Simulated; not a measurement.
ScOF in space group P2_1/c (No. 14; Sc on 4e, O on 4e, F on 4e) at seven volumes, LDA in a plane-wave PAW code, shape and atoms relaxed at each. One row is withheld.

```tsv
V (Å³/atom)	P (GPa)	gap on the k-mesh (eV)
9.931	16.41	4.59
10.259	10.86	4.57
10.586	5.33	4.57
10.914	-0.01	4.55
11.241	-4.66	4.51
11.569	-8.53	4.47
11.896	?	?
```

Problem. Fit the shown pressures and predict the withheld one.

Solution. P = (3/2)B₀(x^(7/2) − x^(5/2))[1 + (3/4)(B′ − 4)(x − 1)] with x = (V₀/V)^(2/3). Least squares on the six rows gives V₀ = 10.925 Å³/atom, B₀ = 161 GPa, B′ = 1.79. At V = 11.896, x = 0.9448 and P = -12.62 GPa. The run itself gave -11.61 GPa.

Problem. Do the same for the gap.

Solution. A parabola in y = ln(V/V₀) gives E_g = 4.54 + (-0.9)y + (-5)y² eV; at y = 0.0851 that is 4.42 eV. The run gave 4.41 eV.

The workflow started from a Materials Project entry (that database holds measured and hypothetical structures alike); the Crystallography Open Database copy checked does not list it. Its standing as an ambient phase is unchecked. The LDA relaxation kept the symmetry of its start; of distortions, only those at the zone centre were tested. No spin polarisation was allowed.

Potentials: the later of the program's two PAW sets.
